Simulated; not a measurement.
Rigid (100) slab of Sn, space group I4/mmm (No. 139):

```
Sn
1.0
     3.23465    0.00000    0.00000
     0.00000    5.06776    0.00000
     0.00000    0.00000   23.46931
Sn
5
Direct
  0.50000 0.50000 0.36218
  0.00000 0.00000 0.43109
  0.50000 0.50000 0.49342
  0.00000 0.00000 0.56898
  0.50000 0.50000 0.62323
```

These are results of an electronic-structure code, DFT PBEsol, scalar-relativistic, plane waves, PAW, not measurements. Plane waves to 420 eV, a k mesh through Γ of 9×6×1 on the computed 6-atom cell and Gaussian smearing (0.10 eV); no spin polarisation. A dipole correction removes the field between periodic images along c.

An adatom of C is held over the places (i/4, j/4) of the 1×1 surface cell, counted from the highest atom (Sn), and only its height relaxes; one adatom per 16.4 Å².

Heights over the highest slab atom in Å:

```
i j=0   j=1   j=2   j=3
0  2.08  1.62  0.07  1.62
1  1.89  1.33  0.66  1.33
2  1.19  0.41  0.85  0.41
3  1.89  1.33  0.66  1.33
```

**Question.** Among these places, where is the adatom most and least stable, and how far apart in energy?

**Answer.** Lowest at (i, j) = (2, 1), (2, 3); highest at (0, 0), 2.68 eV above. All energies in eV:

| i | j=0 | j=1 | j=2 | j=3 |
| --- | --- | --- | --- | --- |
| 0 | 2.68 | 2.44 | 0.08 | 2.44 |
| 1 | 2.45 | 2.03 | 1.37 | 2.03 |
| 2 | 1.05 | 0.00 | 1.78 | 0.00 |
| 3 | 2.45 | 2.03 | 1.37 | 2.03 |

The reference crystal is a form of Sn, which isn't its usual structure.

Wall time of the runs, where recorded: PBEsol cell relaxation, 20 s on one thread; PBEsol relaxation (10 runs, 5 to 6 atoms), 60 s to 1.9 min each on 2 threads. They ran on various Arm Neoverse and Intel Xeon processors. Each time covers all that its run computed. The hosts were shared, and the program was a development build.
